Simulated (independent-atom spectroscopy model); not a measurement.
Model calculation of the refractive index n = 1 − δ + i β from Henke atomic scattering factors, independent atoms; the tables cover 30 eV to 30 keV.

The intended calculation: LiV₆O₁₅, density 3.25 g/cm³, photon energy 8047.8 eV.

**Question.** This was typed. What does the program do?

```yaml
formula: LiV6O15
density: 0.325   # g/cm3
photon_energy: 8047.8   # eV
```

**Answer.** It runs and returns δ = 9.888e-07, β = 5.153e-08. The density was typed ten times too small, and δ and β scale with it. The sound input gives δ = 9.888e-06 and β = 5.153e-07.
